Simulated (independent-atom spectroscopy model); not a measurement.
## X-ray reflectivity of V / GaAs

Simulated: specular X-ray reflectivity by Parratt recursion with Névot-Croce roughness and Henke factors; no beam divergence or background; θ is the grazing angle of incidence, not 2θ. Photon energy 8047.8 eV; layers from the top.

```csv
layer,density (g/cm³),thickness (nm),roughness of its top (nm)
V,5.91,30.8,0.84
GaAs,5.32,substrate,0.24
```

```
θ (°)  log₁₀ R
 0.08    -0.02
 0.11    -0.03
 0.14    -0.04
 0.17    -0.05
  0.2    -0.06
 0.23    -0.08
 0.26    -0.10
 0.29    -0.14
 0.32    -0.24
 0.35    -0.57
 0.38    -0.95
 0.41    -1.13
 0.44    -1.51
 0.47    -1.60
  0.5    -1.67
 0.53    -1.96
 0.56    -2.18
 0.59    -2.13
 0.62    -2.21
 0.65    -2.50
 0.68    -2.69
 0.71    -2.61
 0.74    -2.64
 0.77    -2.90
  0.8    -3.17
 0.83    -3.08
 0.86    -3.03
 0.89    -3.21
 0.92    -3.57
 0.95    -3.59
 0.98    -3.42
 1.01    -3.49
 1.04    -3.82
 1.07    -4.12
  1.1    -3.89
 1.13    -3.79
 1.16    -3.99
 1.19    -4.48
 1.22    -4.49
 1.25    -4.19
```

The reflectivity stays below one half from 0.35° on. Away from its ends the grid shows 6 minima deeper than 0.02 in log₁₀ R, and log₁₀ R is -4.2 at 1.25°.
